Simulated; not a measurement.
HfTe$_{2}$ (R-3m), relaxed with PBE+D3(BJ) (plane waves, PAW): a = b = 3.8856 Å, c = 20.5391 Å, α = β = 90.00°, γ = 120.00°.

| Property | Value |
|---|---|
| ΔH_f (eV/atom) | -0.79 |

Question: The same phase is relaxed and computed with LDA in the same code. What are the cell and these values now?

Answer: a = b = 3.8326 Å, c = 20.4852 Å, α = β = 90.00°, γ = 120.00°.

ΔH_f (eV/atom): -0.79

Constructed cells (a structure type filled with these elements, in neither database checked): HfTe2, R-3m (Hf on 3a, Te on 6c). Weakly bound layers, chains or molecules computed without a dispersion correction, so cells and soft constants are ill determined: HfTe2, R-3m (Hf on 3a, Te on 6c) with LDA. All cells were relaxed under the symmetry of their starts (and spin orders); stability against distortions was not tested throughout. Named crystals with no word on spin ran without spin polarisation. Scalar-relativistic: spin–orbit coupling is off unless named, which matters more the heavier the elements.

Potentials: the earlier of the program's two PAW sets. The files were generated under PBE; for other functionals the program regenerates the frozen cores, and for LDA and PBEsol the local potential too.

The program is a plane-wave DFT code.

Formation energies count from the lowest solids of the elements computed at the same level, not from gases.
